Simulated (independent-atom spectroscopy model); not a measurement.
## X-ray reflectivity of Ga₂O₃ / Hf / InP

Simulated: specular X-ray reflectivity by Parratt recursion with Névot-Croce roughness and Henke factors; no beam divergence or background; θ is the grazing angle of incidence, not 2θ. Photon energy 8047.8 eV; layers from the top.

```tsv
layer	density (g/cm³)	thickness (nm)	roughness of its top (nm)
Ga₂O₃	5.52	3.42	0.5
Hf	13.27	3.83	0.71
InP	4.81	substrate	0.14
```

```tsv
θ (°)	log₁₀ R
0.1	-0.01
0.15	-0.01
0.2	-0.02
0.25	-0.03
0.3	-0.08
0.35	-0.22
0.4	-0.37
0.45	-0.56
0.5	-0.79
0.55	-1.06
0.6	-1.37
0.65	-1.71
0.7	-2.05
0.75	-2.29
0.8	-2.38
0.85	-2.39
0.9	-2.40
0.95	-2.45
1	-2.56
1.05	-2.72
1.1	-2.95
1.15	-3.28
1.2	-3.79
1.25	-4.93
1.3	-4.66
1.35	-3.92
1.4	-3.61
1.45	-3.47
1.5	-3.41
1.55	-3.42
1.6	-3.48
1.65	-3.58
1.7	-3.73
1.75	-3.93
1.8	-4.16
1.85	-4.37
1.9	-4.47
1.95	-4.43
2	-4.35
2.05	-4.28
2.1	-4.26
2.15	-4.28
2.2	-4.34
2.25	-4.44
2.3	-4.57
2.35	-4.73
2.4	-4.89
2.45	-4.98
2.5	-4.98
2.55	-4.93
```

The reflectivity stays below one half from 0.4° on. Away from its ends the grid shows 3 minima deeper than 0.02 in log₁₀ R, and log₁₀ R is -4.9 at 2.55°.
